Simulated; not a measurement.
A bilayer cut from bulk As (A7 type, space group R-3m), in the bulk's stacking and in-plane cell, with 15 Å of vacuum. The upper layer (atoms 3 to 4) slides over the lower.

```yaml
crystal:
  lattice:
    - [3.78404, 0.00000, 0.00000]
    - [1.89202, 3.27708, 0.00000]
    - [0.00000, 0.00000, 19.65532]
  atoms:
    - { symbol: As, position: [0.66667, 0.66667, 0.37931] }
    - { symbol: As, position: [0.00000, 0.00000, 0.44578] }
    - { symbol: As, position: [0.33333, 0.33333, 0.55422] }
    - { symbol: As, position: [0.66667, 0.66667, 0.62069] }
```

In-plane vectors a = (3.784, 0.000) Å, b = (1.892, 3.277) Å, area 12.40 Å². The shift is x·a + y·b, and the map repeats with period 1 in x and y. Atoms relax along the normal only. γ = [E(shift) − E(0)] / area.

The numbers are results of PBE-D3(BJ) (plane waves to 420 eV, PAW, scalar-relativistic), not measurements. k mesh 10×10×1 (Γ-centred), Fermi-Dirac smearing 0.05 eV. E is the zero-smearing estimate. As was relaxed with its symmetry unable to fall. The PAW data are the program's earlier set. The last digit holds for this mesh only.

Changes of γ (mJ/m²) from the point x = 0.000, y = 0.000 when one coordinate moves alone (two changes are said to add if the coupling is within 5 % of the smaller one, nearly so within 20 %):

| point | change |
|---|---|
| x = 0.167, y = 0.000 | 178.5 |
| x = 0.333, y = 0.000 | 337.7 |
| x = 0.500, y = 0.000 | 370.3 |
| x = 0.667, y = 0.000 | 337.7 |
| x = 0.833, y = 0.000 | 178.5 |
| x = 0.000, y = 0.167 | 178.5 |
| x = 0.000, y = 0.333 | 337.7 |
| x = 0.000, y = 0.500 | 370.3 |
| x = 0.000, y = 0.667 | 337.7 |
| x = 0.000, y = 0.833 | 178.5 |

### Question
Do the two effects add at x = 0.167, y = 0.667? Give the computed change.

### Answer
The sum of the single changes is 178.5 + (337.7) = 516.2; the calculation gives 248.5, so the coupling contributes -267.7 (over 20 % of the smaller single change, not additive).

### Question
Do the two effects add at x = 0.500, y = 0.333? Give the computed change.

### Answer
The sum of the single changes is 370.3 + (337.7) = 708.0; the calculation gives 287.9, so the coupling contributes -420.1 (over 20 % of the smaller single change, not additive).

(The slope of γ gives the shear force per area between the displaced halves; near zero shift its curvature is an elastic stiffness.)
